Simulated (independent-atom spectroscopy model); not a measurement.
## CsMgAsH₁₂O₁₀: X-ray fluorescence

Material: CsMgAsH₁₂O₁₀, density 2.582 g/cm³ (from a DFT-relaxed cell). Simulated primary fluorescence of a thick homogeneous sample (Sherman equation, xraylib cascade cross sections); no secondary enhancement or detector response. Only a fixed set of main lines is modelled (Kα, Kβ; from Sc Lℓ, Lη, Lα, Lβ1-4,6,15, Lγ1-3; from Gd Mα and Mβ, which are rough), and Siegbahn partners within 80 eV are merged at their weighted mean. Lines under 1 keV or 0.3 % are left out.

Conditions: 40 keV photons, incidence 45°, take-off 45° from the surface.

```
energy (keV)  assignment  relative intensity  depth (μm)
       4.285    Cs Lα1,2                0.67          11
       4.620      Cs Lβ1                0.42          14
      10.532    As Kα1,2                 3.7          39
      11.724    As Kβ1,3                0.69          50
      30.625      Cs Kα2                53.5         180
      30.973      Cs Kα1               100.0         180
      34.964    Cs Kβ1,3                32.7         210
      35.819      Cs Kβ2                 7.0         210
```

The depth is the 1/e sampling depth of each line in this geometry.

No peak is listed for Mg, H, O: its lines are not excited, lie outside the range or fall under the cut.
